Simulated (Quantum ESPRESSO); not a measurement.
Field gradients of RbSrCl₃ from the PAW reconstruction of the field gradient on a scalar-relativistic PBE ground state (a modified build of Quantum ESPRESSO, JTH datasets). The input of pw.x:

```
&CONTROL
  calculation = 'scf'
  prefix = 'x'
  pseudo_dir = './pseudo'
  outdir = './out'
  tprnfor = .true.
/
&SYSTEM
  ibrav = 0
  nat = 5
  ntyp = 3
  ecutwfc = 50
  ecutrho = 200
  occupations = 'fixed'
  nbnd = 24
/
&ELECTRONS
  conv_thr = 1e-11
/
ATOMIC_SPECIES
Rb 85.468 Rb.GGA_PBE-JTH.UPF
Sr 87.620 Sr.GGA_PBE-JTH.UPF
Cl 35.450 Cl.GGA_PBE-JTH.UPF
CELL_PARAMETERS angstrom
    5.696300000000     0.000000000000     0.000000000000
    0.000000000000     5.696300000000     0.000000000000
    0.000000000000     0.000000000000     5.696300000000
ATOMIC_POSITIONS crystal
Rb     0.500000000000     0.500000000000     0.500000000000
Sr     0.000000000000     0.000000000000     0.000000000000
Cl     0.500000000000     0.000000000000     0.000000000000
Cl     0.000000000000     0.500000000000     0.000000000000
Cl     0.000000000000     0.000000000000     0.500000000000
K_POINTS automatic
4 4 4 0 0 0
```
The cell comes from the Materials Project (a computed structure). It is RbSrCl3 in Pm-3m; whether this form has been observed was not checked. Stability against distortions was not tested.

Vzz is the sum of three terms, each taken along its main axis: the smooth valence density, the ions (nucleus and frozen core) with the augmentation charges of all other spheres, and the all-electron minus smooth density in the atom's own sphere. The split hangs on the datasets.  Cores are frozen. Against all-electron runs on small test molecules, this scheme's |Vzz| missed by −3 to −9 % on Cl.

| site | smooth valence density | ions and other spheres | own sphere | Vzz (a.u.) |
|---|---|---|---|---|
| Cl (atoms 3, 4, 5) | -0.233 | 0.241 | ? | ? |

### Question
What belongs in the gaps?

### Answer

- Cl (atoms 3, 4, 5), own sphere: 0.206
- Cl (atoms 3, 4, 5), Vzz (a.u.): 0.213
